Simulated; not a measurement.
In the unnamed program at the PBE+D3(BJ) level (PAW), Ge2Sb2Te5 in the trigonal phase (R-3m; Pearson symbol hR9) relaxes to a = 4.214 Å, c = 51.622 Å. Te on 3a has 6 nearest neighbours from 2.97 Å (octahedral); Ge has 6 nearest neighbours from 2.95 Å (octahedral); Te on 6c has 6 nearest neighbours from 2.95 Å (octahedral); Sb has 6 nearest neighbours from 2.99 Å (octahedral). Its formation energy from the elements is -0.11 eV/atom, with no fitted shifts.

It is gapped at this level: 0.24 eV (indirect). The electron mass is 0.086, 0.13, 0.57 mₑ (principal values). The hole mass is 0.031, 0.031, 0.24 mₑ (principal values).

The start of the workflow was typed in or built on a structure type; neither database checked (COD, Materials Project) lists it. It is not the phase usual at ambient conditions (space group No. 164). The PBE+D3(BJ) relaxation kept the symmetry of its start; whether a distortion lowers the energy is not shown. The references are the lowest solids computed at this level, not always the standard phases. Spin–orbit coupling is left out wherever it is not named.

Potentials: the later of the program's two PAW sets.
